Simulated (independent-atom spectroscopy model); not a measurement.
Ion backscattering of TbAlAu

Material: TbAlAu, density 10.205 g/cm³ (from a DFT-relaxed cell). Simulated ion backscattering from a thin film (Rutherford cross sections with L'Ecuyer screening, mean atomic weights, no energy loss or resonances); ideal resolution, and atoms about as light as the ion give no peak.

Conditions: 2 MeV ⁴He ions, scattering angle 120°.

| energy (keV) | assignment | relative intensity | kinematic factor | cross section (b/sr) |
| --- | --- | --- | --- | --- |
| 1277 | Al | 2.7 | 0.6384 | 0.379 |
| 1854 | Tb | 67.9 | 0.9272 | 9.60 |
| 1882 | Au | 100.0 | 0.9408 | 14.1 |

Question: How do the shares of the listed intensity compare with the atomic fractions?

Answer: Au: 58.6 % of the intensity, 33.3 % of the atoms; Tb: 39.8 % of the intensity, 33.3 % of the atoms; Al: 1.6 % of the intensity, 33.3 % of the atoms. The Rutherford cross section grows roughly as Z².
